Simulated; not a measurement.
## Power factor against the floor of heat conduction

A comparison from first-principles data. The figure of merit zT = S²σT/(κ_e + κ_L) asks for a large power factor and a small lattice thermal conductivity.

The yardstick is GaAs. n-type doping of 1e20 cm⁻³, T = 300 K, cubic crystals. Assumed for all rows: τ = 10 fs, κ_L = 5 times the amorphous limit, Lorenz number 2.0×10⁻⁸ WΩ/K².

Levels of theory: gap, Seebeck coefficient, power factor at 10 fs: PBEsol, rigid bands, constant relaxation time, 300 K; conductivity mass, dilute limit: PBEsol, conductivity mass at 300 K from full bands, harmonic mean over directions; summed sound speed, volume per atom: r²SCAN, elastic tensor and relaxed cell. Band-transport values of all rows: cell and atoms relaxed with PBEsol.

The figures follow from the printed values by these rules: power factor = value at 10 fs × τ/10 fs; σ = power factor/S²; κ = 5 × 0.5567 (v_l + 2v_t)/V^(2/3) + LσT, with LσT = 6.0×10⁻⁴ σ; zT = 0.03 × power factor/κ in these units.

| crystal | E_g (eV) | S (μV/K) | power factor at 10 fs (μW/(cm·K²)) | conductivity mass, dilute limit (mₑ) | v_l + 2v_t (km/s) | V (Å³/atom) | power factor (μW/(cm·K²)) | σ (S/cm) | κ total (W/(m·K)) | zT |
|---|---|---|---|---|---|---|---|---|---|---|
| Na2S (anti-fluorite) | 2.43 | −42 | 1.45 | 0.29 | 12.0 | 23.00 | 1.450 | 822.0 | 4.623 | 0.009 |
| CdF2 (fluorite) | 2.95 | −53 | 1.94 | 0.38 | 9.6 | 13.04 | 1.940 | 690.6 | 5.238 | 0.011 |
| LiH (rock salt) | 2.73 | −123 | 15.0 | 0.28 | 25.5 | 8.03 | 15.00 | 991.5 | 18.295 | 0.025 |
| Li2S (anti-fluorite) | 3.20 | −109 | 8.20 | 0.40 | 16.6 | 15.35 | 8.200 | 690 | 7.895 | 0.031 |
| Li2Se (anti-fluorite) | 2.82 | −104 | 7.96 | 0.38 | 11.3 | 17.87 | 7.960 | 735.9 | 5.043 | 0.047 |
| GaAs (zinc blende), reference | 0.42 | −72 | 10.5 | – | 11.1 | 22.74 | 10.50 | 2025 | 5.064 | 0.062 |

Runs started from generated or typed cells of the structure named: GaAs (for some of its values). Spin–orbit coupling is left out unless named; in separate runs it moves the gap by Li2Se −0.12 eV (r²SCAN), GaAs −0.10 eV (r²SCAN); it moves the gap of CdF2 by under 0.05 eV.

The steps for Li2Se:

1. power factor: 7.96 × 10/10 = 7.960 μW/(cm·K²)
2. σ = 10⁶ × 7.960/(−104)² = 735.9 S/cm
3. κ = 5 × 0.5567 × 11.3/17.87^(2/3) + 6.0×10⁻⁴ × 735.9 = 5.043 W/(m·K)
4. zT = 0.03 × 7.960/5.043 = 0.047

By zT (highest first): GaAs (0.062 ± 0.0096), Li2Se (0.047 ± 0.0081), Li2S (0.031 ± 0.0055) ≈ LiH (0.025 ± 0.0044), CdF2 (0.011 ± 0.0019) ≈ Na2S (0.009 ± 0.0016). The ± follows from allowances picked for this note (Seebeck coefficient 5 %, power factor at 10 fs 15 %, summed sound speed 3 %, volume per atom 1 %, 10 % for the model), carried to first order and added in quadrature; ≈ joins neighbours closer than their two ± added in quadrature. 0 of the 5 others clearly beat the reference on this figure.

τ and κ_L are assumptions, so zT ranks band structures and softness and predicts no measured value: such a κ_L supposes heavy alloying or nanostructuring, and stiff single crystals conduct many times more. Whether the doping can be reached is untested. Where several phases of a formula are at hand, those over 0.1 eV/atom above the lowest were not drawn (by r²SCAN where it compared them, else by the largest value; a layered or molecular lowest phase counts only with a dispersion term); other phases could lie lower still. Rows are perfect crystals in the structures named, stable or not; films, defects and interfaces will differ. Rows were sampled with a lean to familiar crystals, related or not, whatever their agreement with measurement; tables with many equal figures were not kept. Limits of the draw: cubic crystals, gap of 0.15 to 3.5 eV, |S| over 40 μV/K, heavy elements only with spin–orbit coupling; no unfamiliar magnets, and cubic perovskites only if shown or known to be stable. As a rule kept out of such tables: 4f compounds, open-shell compounds run without a Hubbard term, cells found unstable in the tests at hand, cells close to a higher symmetry, and runs set to a pressure or over 12 % in volume from the crystal's fullest run. A dash marks a value that is not given here.
